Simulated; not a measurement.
Theory: DFT PBE, scalar-relativistic, plane waves, PAW. Cutoff 420 eV, Γ-centred 14×14×14 mesh (2-atom cell), Gaussian smearing of 0.10 eV, collinear spin.

The zero of energy is the elements' standard structures at the same level; no fitted shifts are applied. The references include crystalline Hg.

Question: Give a relaxed trial structure of a cubic metal made of Eu and Hg, with a formation energy near −0.41 eV/atom, a density near 8.42 g/cm³ and a net moment near 3.6 μB per atom, in a cell of 2 atoms.

Answer: EuHg, space group Fm-3m (No. 225). Eu is surrounded by 6 Hg at 3.26 Å; Hg is surrounded by 6 Eu at 3.26 Å.

```cif
data_structure
_symmetry_space_group_name_H-M 'Fm-3m'
_symmetry_Int_Tables_number 225
_cell_length_a 6.5273
_cell_length_b 6.5273
_cell_length_c 6.5273
_cell_angle_alpha 90.000
_cell_angle_beta 90.000
_cell_angle_gamma 90.000
_cell_volume 278.10
loop_
_atom_site_label
_atom_site_type_symbol
_atom_site_symmetry_multiplicity
_atom_site_Wyckoff_symbol
_atom_site_fract_x
_atom_site_fract_y
_atom_site_fract_z
_atom_site_occupancy
Eu1 Eu 4 a 0.00000 0.00000 0.00000 1
Hg1 Hg 4 b 0.50000 0.00000 0.00000 1
```

| Quantity | Value |
| --- | --- |
| Volume per atom | 34.76 Å³ |
| Density | 8.42 g/cm³ |
| Energy over the elements | −0.41 eV/atom |
| Gap on the 14×14×14 mesh of the 2-atom cell | 0 eV (a metal) |
| Net moment per atom | 3.63 μB |
| Moment by site | Eu 6.9 μB |

It was reached by relaxing an invented guess, and it needn't be the stable form of this composition. The answer needn't be unique; the calculation gave this one.

Spin–orbit coupling, which can matter for Hg, is left out. The 4f shell of Eu is treated without a Hubbard U, which places its levels poorly. Another magnetic order may lie lower. Symmetry constrained the relaxation, so the result can be a saddle point. Site moments count only spheres around the atoms; the net moment includes the space between them.

Wall times with 2 atoms in the input, where recorded: PBE single point, 5.8 s; PBE cell relaxation (2 runs), 13 to 75 s each. They ran on one thread of Arm Neoverse V2. Launch command: `dft run input.yaml --threads 1 --pin off --max-ram 2048MiB --backend cpu --events-out ev --progress --plain --runs-dir out`. The times give a sense of scale, and aren't a controlled comparison. The hosts were shared, so the times are rough. The program was a development build.
